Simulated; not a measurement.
Data:

CdS:
Space group Fm-3m (No. 225); a = b = c = 5.4535 Å, α = β = γ = 90.00°

```json
[
 {"atom": "Cd", "site": "4a", "symmetry": "m-3m", "x": "0.0000", "y": "0.0000", "z": "0.0000"},
 {"atom": "S", "site": "4b", "symmetry": "m-3m", "x": "0.5000", "y": "0.5000", "z": "0.5000"}
]
```
(The calculation used a cell of 2 atoms; values per cell refer to that cell.)

This is the r²SCAN-relaxed structure.

**Question.** All from plane-wave PAW r²SCAN, unless another level is named. Give the electronic dielectric constant ε∞ (DFPT).

**Answer.** 7.77.

**Question.** Next, the Bader charges?

**Answer.** Cd +1.03, S -1.03 e.

**Question.** Predict the Born charges (a third of the trace).

**Answer.** Cd +2.89, S -2.89 e.

**Question.** And the static dielectric constant ε0 (ions relaxed, cell fixed)?

**Answer.** 29.0.

This is a known high-pressure phase of the composition, computed here at zero pressure and temperature. Symmetry was held in the r²SCAN relaxation; phonons on a q-mesh show no instability. Spin–orbit coupling is left out wherever it is not named.

Potentials: the later of the program's two PAW sets.
